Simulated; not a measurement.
The relaxed structure here is a generated cell of HfN: the first start was made by placing the elements on the sites of a structure type, and the end was not matched to a known phase here, so it may be hypothetical. Known forms of HfN include space group No. 225.

A relaxed structure of HfN. Space group Cmcm (No. 63). Level of theory: r2SCAN (plane waves to 500 eV, PAW, scalar-relativistic).

```cif
data_Hf4N4
_chemical_formula_sum 'Hf4 N4'
_space_group_name_H-M_alt 'Cmcm'
_space_group_IT_number 63
_space_group_name_Hall '-C 2c 2'
_cell_length_a 4.04876
_cell_length_b 9.62745
_cell_length_c 3.74251
_cell_angle_alpha 90.000
_cell_angle_beta 90.000
_cell_angle_gamma 90.000
loop_
_space_group_symop_operation_xyz
  'x, y, z'
  '-x, -y, -z'
  '-x, -y, z+1/2'
  'x, y, -z+1/2'
  'x, -y, -z'
  '-x, y, z'
  '-x, y, -z+1/2'
  'x, -y, z+1/2'
  'x+1/2, y+1/2, z'
  '-x+1/2, -y+1/2, -z'
  '-x+1/2, -y+1/2, z+1/2'
  'x+1/2, y+1/2, -z+1/2'
  'x+1/2, -y+1/2, -z'
  '-x+1/2, y+1/2, z'
  '-x+1/2, y+1/2, -z+1/2'
  'x+1/2, -y+1/2, z+1/2'
loop_
_atom_site_label
_atom_site_type_symbol
_atom_site_symmetry_multiplicity
_atom_site_Wyckoff_symbol
_atom_site_fract_x
_atom_site_fract_y
_atom_site_fract_z
_atom_site_occupancy
Hf1 Hf 4 c 0.00000 0.16745 0.75000 1
N1 N 4 c 0.00000 0.26635 0.25000 1
```
(The calculation used a cell of 4 atoms; values per cell refer to that cell.)

For HfN, the volume per atom is 18.24 Å³. The density comes out as 8.76 g/cm³ and the band gap is zero (metallic). The density of states at the Fermi level comes out as about 0.39 states/eV/atom (0.05 eV Fermi–Dirac broadening, 13×13×12 k-mesh). The shortest distances is Hf–N 2.10 Å; N–N 2.77 Å; Hf–Hf 3.18 Å. The k-mesh is 13×13×12.

Band energies at high-symmetry points (eV from the Fermi level; labels of this space group; no spin-orbit coupling), from −5 eV up to 4.2 eV:

```csv
point,energies
Γ,-4.52 -3.04 -2.24 -2.06 0.84 2.70 3.73 4.18
Y,-4.49 -3.21 -1.97 -1.23 0.72 3.40 3.53
C0,-4.89 -4.74 -3.91 -0.89 0.95 2.73 3.07 3.25
Σ0,-4.89 -4.74 -3.91 -0.89 0.95 2.73 3.07 3.25
Z,-4.97 -4.97 -4.74 -4.74 -3.29 -3.29 -0.99 -0.99 3.55 3.55 4.08 4.08
A0,-4.17 -4.17 -3.07 -3.07 0.28 0.28 1.77 1.77 2.74 2.74
E0,-4.17 -4.17 -3.07 -3.07 0.28 0.28 1.77 1.77 2.74 2.74
T,-4.89 -4.89 -4.68 -4.68 -3.52 -3.52 0.03 0.03 2.44 2.44 3.34 3.34
```

No spin polarisation in the result.

The run could not lower the symmetry of its start; a shaken copy of this end point relaxes with r2SCAN to I4/mmm (No. 139), 0.08 eV/atom lower.
